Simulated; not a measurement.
Given:

Rh:
```xyz
2
Lattice="0.0000 2.7164 2.7164 2.7164 0.0000 2.7164 2.7164 2.7164 0.0000" Properties=species:S:1:pos:R:3 pbc="T T T"
Rh     0.0000     0.0000     0.0000
Rh     1.3582     1.3582     1.3582
```

This is the PBEsol-relaxed structure.

Q: All from PBEsol (plane waves, PAW), unless another level is named. Give the bulk modulus (Birch–Murnaghan fit).

A: 1510 kbar.

Q: Next, the highest zone-centre frequency?

A: 248 cm^-1.

Q: What about the elastic constants (relaxed ions, GPa)?

A: C11 = 138, C12 = 156, C44 = 6.7.

Space group Fd-3m (diamond). The start of the workflow was typed in or built on a structure type; neither database checked (COD, Materials Project) lists it. It is not the phase usual at ambient conditions (space group No. 225). Symmetry was held in the PBEsol relaxation. At this level the phase is mechanically unstable. The workflow began spin-polarised and lost its moments. As this level gives no gap, shear constants depend on the k-mesh and smearing (Fermi–Dirac, 0.1 eV here). As this level gives no gap, phonon frequencies hold no LO–TO term and depend on the k-mesh and smearing (Fermi–Dirac, 0.1 eV here).

Potentials: the earlier of the program's two PAW sets. The files were generated under PBE; for other functionals the program regenerates the frozen cores, and for LDA and PBEsol the local potential too.
